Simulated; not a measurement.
Input:

Input:
```yaml
crystal:
  lattice:
    - [1.6569941953, -5.6101170315, 0.0]
    - [1.6569941953, 5.6101170315, 0.0]
    - [0.0, 0.0, 8.7641350734]
  atoms:
    - { symbol: Hf, position: [0.6287098301, 0.3712901699, 0.5466496622] }
    - { symbol: Hf, position: [0.3712901699, 0.6287098301, 0.4533503378] }
    - { symbol: Hf, position: [0.3712901699, 0.6287098301, 0.0466496622] }
    - { symbol: Hf, position: [0.6287098301, 0.3712901699, 0.9533503378] }
    - { symbol: Hf, position: [0.9518037733, 0.0481962267, 0.75] }
    - { symbol: Hf, position: [0.0481962267, 0.9518037733, 0.25] }
    - { symbol: Zn, position: [0.2536183386, 0.7463816614, 0.75] }
    - { symbol: Zn, position: [0.7463816614, 0.2536183386, 0.25] }
    - { symbol: N, position: [0.0, 0.0, 0.5] }
    - { symbol: N, position: [0.0, 0.0, 0.0] }
kpoints:
  mp_grid: { grid: [13, 13, 5] }
hamiltonian:
  xc: r2scan
  pseudopotentials: { kind: paw }
scf:
  occupations: { method: gaussian, width: 0.05 }
relax:
  f_tol: 0.01
  max_steps: 60
  cell: { stress_tol: 0.015 }
output: { eigenvalues: true }
```

Output (shortened):

```
Pseudopotential: Hf, paw, valence charge 26
Pseudopotential: Zn, paw, valence charge 12
Pseudopotential: N, paw, valence charge 5
Functional definition: r2SCAN
Crystal: 10 atoms, lattice volume = 162.942 Å³
Basis set: ecut = 500 eV, 4117 PW (Γ), exchange–correlation on 180×180×256 points (64 copies of the dense FFT grid, shifted against one another)
Bands: 114, of which v1, the nominal top of the filled ones, is band 95 counted from 1 (94 counted from 0)
Symmetry: 8 space group operations
Space group: Cmcm (ITA 63), of the structure as read, at distance tolerance 5.5e-5 Å
k-points: 147 of 845
SCF 1 converged in 11 iterations: F = -101829.137305 eV  dr2 = 3.42e-8
relax step   1: F+E_penalty+E_count = -101829.13730544 eV  Δ(F+E_penalty+E_count) = +0.000e0 eV  max|allowed force component| = 1.315e-2 eV/Å  Δτ_max = 0.0000 Å  P = +0.021 GPa  Ω = 162.942 Å³  (11 SCF iters, dr2 threshold 1.00e-7 eV, accepted)
Crystal: 10 atoms, lattice volume = 162.820 Å³
Basis set: ecut = 500 eV, 4109 PW (Γ), exchange–correlation on 180×180×256 points (64 copies of the dense FFT grid, shifted against one another)
SCF 2 converged in 7 iterations: F = -101829.137108 eV  dr2 = 5.35e-8
relax step   2: F+E_penalty+E_count = -101829.13710817 eV  Δ(F+E_penalty+E_count) = +1.973e-4 eV  max|allowed force component| = 4.146e-2 eV/Å  Δτ_max = 0.0031 Å  P = +0.057 GPa  Ω = 162.820 Å³  energy of the carried Pulay correction = +2.320e-5 eV  (7 SCF …
Crystal: 10 atoms, lattice volume = 162.936 Å³
SCF 3 converged in 12 iterations: F = -101829.137434 eV  dr2 = 2.93e-12
relax step   3: F+E_penalty+E_count = -101829.13743378 eV  Δ(F+E_penalty+E_count) = -1.283e-4 eV  max|allowed force component| = 5.067e-3 eV/Å  Δτ_max = 0.0014 Å  P = -0.004 GPa  Ω = 162.936 Å³  energy of the carried Pulay correction = +1.144e-6 eV  (12 SCF iters, accepted)
Crystal: 10 atoms, lattice volume = 162.940 Å³
SCF 4 converged in 7 iterations: F = -101829.137437 eV  dr2 = 2.26e-10
relax step   4: F+E_penalty+E_count = -101829.13743694 eV  Δ(F+E_penalty+E_count) = -3.159e-6 eV  max|allowed force component| = 2.317e-3 eV/Å  Δτ_max = 0.0003 Å  P = -0.007 GPa  Ω = 162.940 Å³  energy of the carried Pulay correction = +3.651e-7 eV  (7 SCF …
Crystal: 10 atoms, lattice volume = 162.940 Å³
SCF 5 converged in 6 iterations: F = -101829.137437 eV  dr2 = 7.60e-12
relax step   5: F+E_penalty+E_count = -101829.13743682 eV  Δ(F+E_penalty+E_count) = +1.206e-7 eV  max|allowed force component| = 2.309e-3 eV/Å  Δτ_max = 0.0000 Å  P = -0.007 GPa  Ω = 162.940 Å³  stress off target by 1.19e-2 GPa  SCF on the basis re-selected …
SCF converged after 6 iterations
Stability not checked: this state was not tested for a lower state beside it, because too few of the mixer's solves of this state at the end of the SCF gave a …
Free energy (F): -101829.137437 eV
Harris-Foulkes:  -101829.137437 eV  (|F-HF|=2.91e-11)
Internal energy: -101829.129500 eV  (E = F + TS)
E sigma→0 (E₀):  -101829.133468 eV
Entropy (-TS):   -0.007937 eV (-0.794 meV/atom)
Fermi energy:    19.249001 eV
--- Per-component energies (eV) ---
  E_band       = 412.301831
  E_kinetic    = 3069.051545
  E_local      = -33632.095805  (includes V_loc(G=0)·N_el)
  E_nonlocal   = -6185.298392
  E_hartree    = 15699.906050
  E_xc         = -2073.527693
  E_vxc        = -2045.245779  (∫ρ·V_xc dr)
  E_paw        = -45650.109534  (= ΣΔE_a)
  E_vpaw       = 7703.136728  (= ΣTr[D̂ρ^β])
  E_aug_tail   = -0.000079  (compensation charges beyond the density's cutoff)
  E_vtau       = 102.941646  (kinetic-family band-sum trace: ∫τ·v_τ [+ j·A + Jᵃ·Aᵃ] dr)
  E_ewald      = -33058.560356
  E_core_change = 1.504764  (= ΣΔE_core)
  E_smearing   = -0.007937  (= −TS)
  E_closure    = 0.000000  (closes the sum)
  Σ components = -101829.137437   (vs F -101829.137437, Δ=0.00e0)
--- Forces (eV/Å), atoms counted from 1 ---
  atom   1  Hf     0.00000000     0.00230940    -0.00065623
  atom   2  Hf     0.00000000    -0.00230940     0.00065623
  atom   3  Hf     0.00000000    -0.00230940    -0.00065623
  atom   4  Hf     0.00000000     0.00230940     0.00065623
  atom   5  Hf     0.00000000     0.00066053     0.00000000
  atom   6  Hf     0.00000000    -0.00066053     0.00000000
  atom   7  Zn     0.00000000    -0.00065653     0.00000000
  atom   8  Zn     0.00000000     0.00065653     0.00000000
  atom   9  N      0.00000000     0.00000000     0.00000000
  atom  10  N      0.00000000     0.00000000     0.00000000
  max |Σ_I F_I| component: 1.39e-17 eV/Å
--- Stress (GPa, compression-positive) ---
       -0.011482       0.000000       0.000000
        0.000000      -0.011940       0.000000
        0.000000       0.000000       0.001609
  P = ⅓ Tr σ = -0.0073 GPa (-0.073 kbar)
--- Band table (eV; the first three rows and the last of 147) ---
  k-point 0: bands = ["-44.4293", "-44.4031", "-44.3894", "-44.3680", "-44.3669", "-44.3644", "-12.9929", "-12.8524", "-12.7445", "-12.6545", "-12.5745", "-12.4641", "-12.4130", "-12.3756", "-12.3293", "-12.3017", "-12.2969", "-12.2894", "-12.2517", …
  k-point 1: bands = ["-44.4277", "-44.4082", "-44.3844", "-44.3679", "-44.3674", "-44.3654", "-12.9854", "-12.8782", "-12.7340", "-12.6218", "-12.6034", "-12.4744", "-12.3764", "-12.3703", "-12.3316", "-12.3129", "-12.2944", "-12.2898", "-12.2726", …
  k-point 2: bands = ["-44.4232", "-44.4163", "-44.3769", "-44.3707", "-44.3674", "-44.3667", "-12.9624", "-12.9242", "-12.7031", "-12.6561", "-12.5590", "-12.5040", "-12.3554", "-12.3341", "-12.3261", "-12.3143", "-12.3029", "-12.2926", "-12.2910", …
  k-point 146: bands = ["-44.4152", "-44.4082", "-44.3814", "-44.3806", "-44.3710", "-44.3648", "-12.9027", "-12.8629", "-12.6614", "-12.6381", "-12.5649", "-12.4918", "-12.3987", "-12.3797", "-12.3704", "-12.3671", "-12.2762", "-12.2430", "-12.2414", …
--- Relaxed structure (4 steps of the walk, 3 accepted, 1 SCFs on fresh bases) ---
  F+E_penalty+E_count = -101829.13743682 eV   max|allowed force component| = 2.309e-3 eV/Å   (the final SCF, on the basis selected at the relaxed cell)
  cell:  # Å, volume = 162.9397 Å³
    - [1.6568279232594956, -5.60719896792619, 0.0]
    - [1.6568279232594956, 5.60719896792619, 0.0]
    - [0.0, 0.0, 8.769473205927024]
  atoms:
    - { symbol: Hf, position: [0.6287522261403385, 0.37124777385966146, 0.5467341036697196] }
    - { symbol: Hf, position: [0.37124777385966146, 0.6287522261403385, 0.45326589633028047] }
    - { symbol: Hf, position: [0.37124777385966146, 0.6287522261403385, 0.04673410366971959] }
    - { symbol: Hf, position: [0.6287522261403385, 0.37124777385966146, 0.9532658963302802] }
    - { symbol: Hf, position: [0.9516626970814643, 0.048337302918535496, 0.7500000000000001] }
    - { symbol: Hf, position: [0.048337302918535496, 0.9516626970814643, 0.25] }
    - { symbol: Zn, position: [0.2534688532663636, 0.7465311467336363, 0.7500000000000001] }
    - { symbol: Zn, position: [0.7465311467336363, 0.2534688532663636, 0.25] }
    - { symbol: N, position: [0.0, 0.0, 0.5] }
    - { symbol: N, position: [0.0, 0.0, 0.0] }
```

Cost: about 22 core-minutes (a rough figure) on shared cores.

The workflow started from a Materials Project entry (that database holds measured and hypothetical structures alike); the Crystallography Open Database copy checked does not list it. Whether it is the stable phase at ambient conditions was not checked. Symmetry was held in the r²SCAN relaxation; its stability against distortions is not shown here. No spin polarisation was allowed. Scalar-relativistic: spin–orbit coupling is off unless named, which matters more the heavier the elements.

Potentials: the later of the program's two PAW sets.

The program is a plane-wave DFT code.
